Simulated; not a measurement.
Clean, relaxed (001) surface of LiPt, space group P-6m2 (No. 187) (top face towards +c; atoms held fixed, by place in the list: 1, 2):

```
CELL_PARAMETERS angstrom
2.71960 0.00000 0.00000
-1.35980 2.35524 0.00000
0.00000 0.00000 25.41270
ATOMIC_POSITIONS crystal
Li 0.00000 0.00000 0.33448
Pt 0.66667 0.33333 0.41724
Li 0.00000 0.00000 0.50091
Pt 0.66667 0.33333 0.58503
Li 0.00000 0.00000 0.66463
```

Computed with DFT PBEsol, scalar-relativistic, plane waves, PAW. Cutoff 420 eV; k points 12×12×1 on the computed 5-atom cell (Γ-centred); Gaussian smearing, width 0.10 eV; no spin polarisation. The cell repeats along c with a dipole correction in the vacuum.

F (atom) is put at the bridge (Li-Li) at (0.50, 0.00) site, one adsorbate per 6.4 Å², and relaxed. E_ads counts from the clean slab and the free adsorbate (spin-polarised where it has unpaired electrons); negative means bound. Heights count from the highest slab atom after relaxation. Bonded neighbours lie within 1.25 times the sum of covalent radii (1.35 for H) and, on that scale, within 12 % of the closest. With the adsorbate the cell is lengthened along c to keep the vacuum.

Q: How strongly does it bind, and where does its anchoring atom end?

A: -5.84 eV; at (0.67, 0.33), 3 bonded neighbours (Li), largest slab move 0.6 Å.

Q: How high does its anchoring atom sit over the highest slab atom, and what is the shortest contact with the surface?

A: 0.31 Å; F–Li 1.60 Å.

Q: The clean face has a work function of 3.92 eV. How does the adsorbate change it?

A: By +4.15 eV.

Each end is the local minimum or symmetric point that its start leads to.

For at least one of the starts the bottom face's work function also shifts by over 0.1 eV: the slab is too thin to screen the adsorbate, so the work functions aren't converged with thickness.

Spin polarisation was left out, and a magnetic state may lie lower.

Wall-clock times, where recorded: PBEsol relaxation (4 runs, 5 to 6 atoms), 28 s to 2.3 min each on one thread (processor not recorded); PBEsol cell relaxation (2 atoms), 43 s on one thread of Intel Xeon Platinum 8375C (Ice Lake); PBEsol single point, 2.4 min on 4 threads (processor not recorded). This isn't a like-for-like benchmark. Some hosts were shared, and the program was a development build.
